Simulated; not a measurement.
AgI:
```cif
data_Ag2I2
_chemical_formula_sum 'Ag2 I2'
_space_group_name_H-M_alt 'P63mc'
_space_group_IT_number 186
_space_group_name_Hall 'P 6c -2c'
_cell_length_a 4.48567
_cell_length_b 4.48567
_cell_length_c 7.33888
_cell_angle_alpha 90.000
_cell_angle_beta 90.000
_cell_angle_gamma 120.000
loop_
_atom_site_label
_atom_site_type_symbol
_atom_site_symmetry_multiplicity
_atom_site_Wyckoff_symbol
_atom_site_fract_x
_atom_site_fract_y
_atom_site_fract_z
_atom_site_occupancy
Ag1 Ag 2 b 0.33333 0.66667 0.00261 1
I1 I 2 b 0.33333 0.66667 0.37729 1
```

Relaxed at zero pressure with LDA (plane waves, PAW).

### Question
The volume is lowered by 9 % and shape and atoms relax at that volume. What pressure results, and how do the axes share the change?

### Answer
5.0 GPa; a -3.6 %, b -3.6 %, c -2.0 %; the energy rises by 40 meV/atom.

### Question
The gap sampled on the k-mesh is 1.09 eV before. And after?

### Answer
1.10 eV.

### Question
Give the new structure.

### Answer

Space group P6₃mc (No. 186); a = b = 4.3236 Å, c = 7.1886 Å, α = β = 90.00°, γ = 120.00°

| atom | site | symmetry | x | y | z |
|---|---|---|---|---|---|
| Ag | 2b | 3m. | 0.3333 | 0.6667 | 0.0052 |
| I | 2b | 3m. | 0.3333 | 0.6667 | 0.3747 |

The phase is kept; no other phase was compared at this pressure.

Space group P6_3mc (wurtzite). Symmetry was held in the LDA relaxation; of distortions, only those at the zone centre were tested. No spin polarisation was allowed. Spin–orbit coupling is left out wherever it is not named.

Potentials: the later of the program's two PAW sets.
